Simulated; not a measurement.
# MgIn2Se4 as a host for Zn

Level of theory: DFT PBE+D3(BJ), scalar-relativistic, plane waves, PAW.

Settings: cutoff 420 eV, Γ-centred mesh 12×12×12 on the computed 7-atom cell, Gaussian smearing of 0.02 eV; no spin polarisation for the host; each changed cell takes a mesh and smearing chosen by its own gap and starts from the host's moments or customary ones, or runs without spin. Cells and atoms are relaxed to the nearest stationary point that keeps the symmetry of their start (forces under 0.02 to 0.04 eV/Å, stress under 0.1 to 0.2 GPa); energies are at zero smearing, without zero-point or thermal terms.

Relaxed host (gap on the mesh 0.42 eV):

```yaml
crystal:
  lattice:
    - [2.03566, 1.17529, 13.19000]
    - [-2.03566, 1.17529, 13.19000]
    - [0.00000, -2.35058, 13.19000]
  atoms:
    - { symbol: Mg, position: [0.00000, 0.00000, 0.00000] }
    - { symbol: In, position: [0.76386, 0.76386, 0.76386] }
    - { symbol: In, position: [0.23614, 0.23614, 0.23614] }
    - { symbol: Se, position: [0.87148, 0.87148, 0.87148] }
    - { symbol: Se, position: [0.70032, 0.70032, 0.70032] }
    - { symbol: Se, position: [0.12852, 0.12852, 0.12852] }
    - { symbol: Se, position: [0.29968, 0.29968, 0.29968] }
```

Cases: (1) 1 Zn in a 1×1×1 repeat of the cell, at (0.500 0.500 0.500) in fractions of that repeat, 2.79 Å from the nearest atom of the relaxed host; (2) 2 Zn in a 1×1×1 repeat of the cell, at (0.396 0.396 0.396), (0.604 0.604 0.604) in fractions of that repeat, 2.61 Å from the nearest atom of the relaxed host.

Q: Give the energy per Zn taken from Zn metal (negative: uptake is favourable), the mean voltage, the swelling and the final surroundings.

A:
```json
{"case": "1", "formula": "MgZnIn2Se4", "energy per Zn (eV)": "1.14", "mean voltage (V)": "-0.57", "ΔV (%)": "+7.5", "principal strains (%)": "+3.7 +1.8 +1.8", "nearest host atoms of the first Zn": "6 (Se) from 2.93 Å", "gap (eV)": "0"}
{"case": "2", "formula": "MgZn2In2Se4", "energy per Zn (eV)": "0.81", "mean voltage (V)": "-0.40", "ΔV (%)": "+8.0", "principal strains (%)": "+21.4 -5.7 -5.7", "nearest host atoms of the first Zn": "6 (InSe) from 2.69 Å", "gap (eV)": "0"}
```

Each ion keeps what symmetry its start has, so a lower place off a symmetric site can be missed, above all for H.

Voltages count 2 electrons per Zn and hold for the ions inside the host, not for its break-up into other phases.

Relaxed structure of case 2, the lowest per ion:

```xyz
9
Lattice="1.9200 1.1085 16.0171 -1.9200 1.1085 16.0171 0.0000 -2.2171 16.0171" Properties=species:S:1:pos:R:3 pbc="T T T"
Mg    0.0000    0.0000   48.0514
In    0.0000    0.0000   37.2230
In    0.0000    0.0000   10.8285
Se    0.0000    0.0000   41.3966
Se    0.0000    0.0000   33.6133
Se    0.0000    0.0000    6.6549
Se    0.0000    0.0000   14.4381
Zn    0.0000    0.0000   19.1122
Zn    0.0000    0.0000   28.9393
```

In MgZn2In2Se4 a bond of the host changes by more than 0.6 Å or the volume by a third: the framework has rearranged or swollen or shrunk strongly, and the figure may no longer describe a topotactic step.

Cost: 3 runs of about 25 core-minutes in all, on Intel Xeon Platinum 8488C (Sapphire Rapids) (shared hosts).